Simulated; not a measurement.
# Polymorphs of Cu₂As₃

The calculation used an electronic-structure code, DFT PBE, scalar-relativistic, plane waves, PAW. All cells share a 420 eV cutoff and Γ-centred k meshes spaced at most about 0.3 Å⁻¹ (about 0.25 or finer for metals, 2π included). No spin polarisation.

Energies over the elements count from the elements' standard structures at the same level, with no fitted energy shifts.

These are static total energies at zero pressure. The comparison covers the computed candidates alone. The reference form of As is held partly by dispersion forces, which this level lacks.

Invented guesses and database cells were relaxed alike, and ends that match in structure were merged. ΔE counts from the first row. Coordination counts As atoms around Cu (those within 1.25 times the shortest such distance or 1.15 times the sum of covalent radii, 1.27 where that leaves under three; a plus sign parts nearer from farther groups; the shortest distance is added where it exceeds 1.18 times the sum of covalent radii; a slash parts the counts of unlike sites). The ends were matched against large subsets of the Crystallography Open Database and the Materials Project, so a missing match doesn't prove that a structure is unreported.

```csv
#,reached from,type and space group,atoms,Å³/atom,coordination,ΔE (meV/atom),gap on mesh (eV),in databases
1,Mg3P2 type (Pn-3m),Pn-3m (No. 224),10,19.5,Cu 6,0,0.00,no match
2,a Materials Project cell,"La2O3 (A sesquioxide), P-3m1 (No. 164)",5,17.5,Cu 7,68,0.00,Materials Project
3,"La2O3 type (P321), changed on relaxing",P-62m (No. 189),5,17.3,Cu 6,102,0.00,no match
4,random cell,P6/mmm (No. 191),5,23.6,Cu 1+6,601,0.00,no match
5,random cell,Pm-3m (No. 221),5,20.6,Cu 6/12 from 3.3 Å,713,0.00,no match
```

The lowest: Space group Pn-3m (No. 224), cubic, a = 5.795 Å. Cu has 6 As at 2.51 Å; around As lie 4 Cu at 2.51 Å and 4 As at 2.90 Å. Its energy over the elements is +0.10 eV/atom. A positive value: parting into the elements would lower its energy. It is an invented cell; the lowest one relaxed from a database has the La2O3 (A sesquioxide) type, space group P-3m1 (No. 164) and lies 68 meV/atom higher.

```cif
data_structure
_symmetry_space_group_name_H-M 'P 1'
_symmetry_Int_Tables_number 1
_cell_length_a 5.7951
_cell_length_b 5.7951
_cell_length_c 5.7951
_cell_angle_alpha 90.000
_cell_angle_beta 90.000
_cell_angle_gamma 90.000
_cell_volume 194.62
loop_
_atom_site_label
_atom_site_type_symbol
_atom_site_fract_x
_atom_site_fract_y
_atom_site_fract_z
_atom_site_occupancy
Cu1 Cu 0.25000 0.25000 0.25000 1
Cu2 Cu 0.25000 0.75000 0.75000 1
Cu3 Cu 0.75000 0.75000 0.25000 1
Cu4 Cu 0.75000 0.25000 0.75000 1
As1 As 0.00000 0.50000 0.50000 1
As2 As 0.00000 0.50000 0.00000 1
As3 As 0.50000 0.00000 0.50000 1
As4 As 0.00000 0.00000 0.50000 1
As5 As 0.50000 0.00000 0.00000 1
As6 As 0.50000 0.50000 0.00000 1
```

The second: Space group P-3m1 (No. 164), trigonal, a = 4.021 Å, c = 6.242 Å. Cu is surrounded by 3 As at 2.50 Å and 4 As at 2.67–2.68 Å; As on a site of symmetry -3m is surrounded by 6 Cu at 2.67 Å and 6 As at 3.22 Å; around As on a site of symmetry 3m lie 3 Cu at 2.50 Å, 1 Cu at 2.68 Å, 3 As at 2.92 Å and 3 As at 3.22 Å. Counting As atoms around Cu, the first has Cu 6 and the second has Cu 7. Cells relaxed within their symmetry can be saddle points. Some types were kept out of the candidates beforehand, so the set may lack a known form.
